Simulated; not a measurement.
MgGa₂O₄ (spinel, Fd-3m), the unnamed program at the r²SCAN level (PAW): ε∞ = 3.43, cell volume 145.00 Å³. Infrared-active transverse modes:

```json
[
 {"ω_TO (cm⁻¹)": "225.8", "oscillator strength S_xx (e²/amu)": "0.004400"},
 {"ω_TO (cm⁻¹)": "379.6", "oscillator strength S_xx (e²/amu)": "2.194"},
 {"ω_TO (cm⁻¹)": "404.1", "oscillator strength S_xx (e²/amu)": "0.2140"},
 {"ω_TO (cm⁻¹)": "585.3", "oscillator strength S_xx (e²/amu)": "0.5344"}
]
```

Problem. Compute the static dielectric constant.

Solution. Each mode adds (4.921e7/V) S/ω²: 0.03, 5.17, 0.44, 0.53. So ε0 = 9.60.

Symmetry was held in the r²SCAN relaxation; of distortions, only those at the zone centre were tested. Scalar-relativistic: spin–orbit coupling is off unless named, which matters more the heavier the elements.

Potentials: the later of the program's two PAW sets.
